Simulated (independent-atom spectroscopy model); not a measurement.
Model calculation of the angle-resolved photoelectron peak ratio of a uniform film on a substrate, with effective attenuation lengths from TPP-2M inelastic mean free paths (nominal band gaps) corrected for elastic scattering by the single-scattering albedo, Dirac-Hartree-Slater cross sections, magic-angle geometry in the dipole approximation. Angles are from the surface normal. Film Ag (10.07 g/cm³) on Si (2.33 g/cm³), photon energy 1486.7 eV, peaks Ag 3d5/2 (film) and Si 2s (substrate).

Attenuation lengths: 1.28 nm for the film peak in the film, 1.48 nm for the substrate peak in the film and 2.75 nm in the substrate.

Question: The model is R = R∞·[1 − exp(−d/(L_f cos θ))]/exp(−d/(L_s cos θ)), with L_f and L_s the lengths of the film and substrate peaks in the film, and R∞ = 5.745 the ratio of the two bulk signals. How thick is the film?

| emission angle (°) | film/substrate ratio |
| --- | --- |
| 0 | 9.83 |
| 10 | 10.1 |
| 20 | 10.8 |
| 30 | 12.3 |
| 40 | 15.0 |
| 45 | 17.2 |
| 50 | 20.4 |
| 55 | 25.4 |

Answer: d = 1.4 nm. At normal emission 1 − exp(−d/L_f) = 0.666 and exp(−d/L_s) = 0.389, which gives R ≈ 9.83.
